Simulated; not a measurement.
**CmNi3 (BiF3-type structure)**

Level of theory: DFT, LDA, scalar-relativistic, collinear spin; plane waves to 420 eV with PAW datasets, 8×8×8 k-mesh, Gaussian smearing of 0.05 eV; PAW files: the program's generated set soft_2.

```cif
data_structure
_symmetry_space_group_name_H-M 'P 1'
_symmetry_Int_Tables_number 1
_cell_length_a 4.3920
_cell_length_b 4.3920
_cell_length_c 4.3920
_cell_angle_alpha 60.000
_cell_angle_beta 60.000
_cell_angle_gamma 60.000
_cell_volume 59.91
loop_
_atom_site_label
_atom_site_type_symbol
_atom_site_fract_x
_atom_site_fract_y
_atom_site_fract_z
_atom_site_occupancy
Cm1 Cm 0.00000 0.00000 0.00000 1
Ni1 Ni 0.50000 0.50000 0.50000 1
Ni2 Ni 0.25000 0.25000 0.25000 1
Ni3 Ni 0.75000 0.75000 0.75000 1
```

The cell came from substitution into a structure type; no database entry of this phase was matched, which doesn't show that none exists.

Magnetic state: ferromagnetic, site spin moments Cm 6.36; Ni 0.13, 0.12 μB.

At this volume the pressure is -12.2 GPa, so the search was stopped short, and this level's equilibrium lies at a smaller volume.

Path: Γ–X–U | K–Γ–L–W–X, with Γ = (0.000, 0.000, 0.000), X = (0.500, 0.000, 0.500), U = (0.625, 0.250, 0.625), K = (0.375, 0.375, 0.750), L = (0.500, 0.500, 0.500), W = (0.500, 0.250, 0.750) in reciprocal vectors of the calculation's cell.

Is it a metal or an insulator, and if it has a gap, where are the band edges on this path?

A metal: bands cross the Fermi level.

Bands as a text map, energy in eV from the Fermi level (dashes), each leg drawn with the same width, + spin up, o spin down, # both:
```
  2.86 |      o   oooo    o o                      + o  
  2.57 |    oo       ooo+o +                        #   
  2.29 | oo#oo        ++o  o#oo oooooo            oo ++ 
  2.00 |o  oooo#######oooo#oo#oooooooooooooooooooooooo##
  1.71 |##oo#o#    o######oooo######oooooooooooooooo +  
  1.43 |oo++ +  ooooo ooooooo#oooo  #oooooo         #oo 
  1.14 | oo###oooooooo      o#o  #ooo#####+##        ooo
  0.86 |ooooo#+++##         +ooooo        ## #     ###++
  0.57 |     o     #       o#     #         ########    
  0.29 |      #   ++######o#       o             ###+   
  0.00 |-------###oo--##oo#--------+o############+--o###
 -0.29 |      o#########++          ++++++   +##########
 -0.57 |###########ooo##########################ooooo###
 -0.86 |+++###############++++++++++++    oo###+########
 -1.14 | o#++#o  o###########o   o#o#++++++##########o  
 -1.43 |##################++########oo  oo##############
 -1.71 |##############oo#########################o######
 -2.00 |###o o#oooo########+########++++#############ooo
 -2.29 |+++#############o#####+++## ooooo###++++++######
 -2.57 |  o oo+##########+###+   ++###+++##+############
 -2.86 |  #o ++++++++++++####     o#+#+++++#+++++##+++++
 -3.14 |o#++#oo         +#+++#ooo#++      ++ooooo ++    
 -3.43 |+   +#+         o++   +++    +oooo  ##+++#o     
 -3.71 |     +oooooooooo+             ++++oo#+  +++ooooo
 -4.00 |      +++++#####o                 #++#ooooo##+++
 -4.29 |      ooo##++++++o            oooo+   +++++++#oo
 -4.57 |     o+++        +            ++++            ++
 -4.86 |                  o          o                  
        Γ      X      UK       Γ       L       W       X
```

Without a U the 5f levels of Cm lie too near the Fermi level, so their share of the states there, and what hangs on it, is overstated. Scalar-relativistic only: spin–orbit splittings of the heavy atoms' levels are missing. The run wasn't fully tested for a lower electronic state. Site moments are of spin, integrated over atomic spheres. Only parallel moments were tried, so the real magnetic order may be another.

Cost: the run behind this (4 atoms in its input, 2 SCF iterations) needed 24 s (wall time) on 4 threads (processor not recorded). The program was a development build.
